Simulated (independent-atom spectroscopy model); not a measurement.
Line intensities are computed for a thin foil, without absorption or detector efficiency. Only a fixed set of main lines is modelled (Kα, Kβ; from Sc Lℓ, Lη, Lα, Lβ1-4,6,15, Lγ1-3; from Gd Mα and Mβ, which are rough), and Siegbahn partners within 80 eV are merged at their weighted mean. Lines under 0.5 % are left out. Conditions: 200 keV beam, spectrum up to 20 keV.

Task: Every element of the compound shows at least one peak. Which elements are present, and in what ratio?

```csv
energy (keV),relative intensity
0.677,35.6
2.347,100.0
2.444,51.7
3.485,2.1
3.780,0.71
3.936,56.2
4.221,25.3
4.292,10.4
4.508,7.9
4.803,3.6
5.065,2.2
9.184,3.2
10.450,6.3
10.551,55.1
11.349,0.58
12.142,0.80
12.307,2.7
12.614,21.2
12.620,11.8
12.794,3.0
14.765,4.3
15.097,0.71
15.216,0.84
```

In this model the signal per atom, relative to the largest, is 0.356 for the peak at 0.677, 1.00 for the peak at 2.347, 0.562 for the peak at 3.936.

Result: PbIF. Assignments: 0.677 F Kα1,2, 2.347 Pb Mα1,2, 2.444 Pb Mβ, 3.485 I Lℓ, 3.780 I Lη, 3.936 I Lα1,2, 4.221 I Lβ1, 4.292 I Lβ3,4, 4.508 I Lβ2,15, 4.803 I Lγ1, 5.065 I Lγ2,3, 9.184 Pb Lℓ, 10.450 Pb Lα2, 10.551 Pb Lα1, 11.349 Pb Lη, 12.142 Pb Lβ6, 12.307 Pb Lβ4, 12.614 Pb Lβ1, 12.620 Pb Lβ2,15, 12.794 Pb Lβ3, 14.765 Pb Lγ1, 15.097 Pb Lγ2, 15.216 Pb Lγ3. Intensity over signal per atom gives F 35.6/0.356 ≈ 100, Pb 100.0/1.00 ≈ 100, I 56.2/0.562 ≈ 100, in the ratio 1 : 1 : 1.
